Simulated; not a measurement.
CoSi:
```
CoSi
1.0
    4.38264     0.00000     0.00000
    0.00000     4.38264     0.00000
    0.00000     0.00000     4.38264
Co Si
4 4
Direct
  0.85420   0.64580   0.35420
  0.64580   0.35420   0.85420
  0.35420   0.85420   0.64580
  0.14580   0.14580   0.14580
  0.15645   0.34355   0.65645
  0.34355   0.65645   0.15645
  0.65645   0.15645   0.34355
  0.84355   0.84355   0.84355
```

This is the r²SCAN-relaxed structure.

Question: All from DFT-r²SCAN with PAW potentials, unless another level is named. Give the electronic character.

Answer: metallic (no gap).

Question: Give the density of states at the Fermi level.

Answer: 0.13 states/eV per atom (mean over ±0.08 eV).

Question: What about the formation energy from the elements (no fitted shifts)?

Answer: -0.48 eV/atom.

Space group P2_13. The r²SCAN relaxation kept the symmetry of its start. The run is not spin-polarised. The references are the lowest solids computed at this level, not always the standard phases.

Potentials: the earlier of the program's two PAW sets.
